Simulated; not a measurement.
SrO:
```
CELL_PARAMETERS angstrom
      4.17137     0.00000     0.00000
     -2.08568     3.61251     0.00000
      0.00000     0.00000    31.00000
ATOMIC_POSITIONS crystal
  Sr 0.33333 0.66667 0.45824
  O  0.66667 0.33333 0.46213
  O  0.33333 0.66667 0.53787
  Sr 0.66667 0.33333 0.54176
```
The layer is periodic in x and y and isolated along z.

Relaxed with PBE. Special points in fractions of this cell's reciprocal vectors: Γ (0.000, 0.000, 0.000); M (0.500, 0.000, 0.000); K (0.333, 0.333, 0.000).

List the band energies nearest the valence-band maximum at these points for PBE with spin–orbit coupling (plane waves, PAW).

In eV from the valence-band maximum; about four levels below and three above (degenerate sets whole), none deeper than 8.9 eV; … stands for higher levels left out; points with the same levels are listed once.

| k | below | above |
|---|---|---|
| Γ | -0.69 -0.69 -0.69 -0.69 | 1.98 1.98 2.55 2.55 |
| M | -0.37 -0.37 -0.19 -0.19 | … |
| K | -0.38 -0.38 0.00 0.00 | … |

Space group P-3m1. The layer was typed in or built on a layer type; whether it exists free-standing was not checked. The cell was relaxed with PBE under the symmetry of its start; its stability against distortions is not shown here.

Potentials: the later of the program's two PAW sets.
